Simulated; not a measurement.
A generated cell, in the space group of a known form (sites not compared), of NiGe: Pnma (No. 62), oP8; a = 5.326 Å, b = 3.442 Å, c = 5.802 Å, α = β = γ = 90.00°; Ni 4c (0.005, 0.250, 0.192); Ge 4c (0.190, 0.250, 0.586). The numbers are results of r2SCAN (plane waves to 500 eV, PAW, scalar-relativistic), not measurements. Element references, the lowest calculated here: Ni (Fm-3m, ferromagnetic), Ge (Fd-3m).

**Question.** Give the formation energy of this Pnma form of NiGe from the elements at the level r2SCAN.

**Answer.** -0.26 eV/atom.

A lower structure of this composition may exist.

Static energies, no anion corrections, no zero-point energy. Values are rounded to 0.01 eV/atom. Not shown to be the ambient phase of their composition (a lower form may be missing, and a cell relaxed within its start's symmetry can be a saddle point): NiGe (Pnma). The compounds carry no spin polarisation. A magnetic state may lie lower.
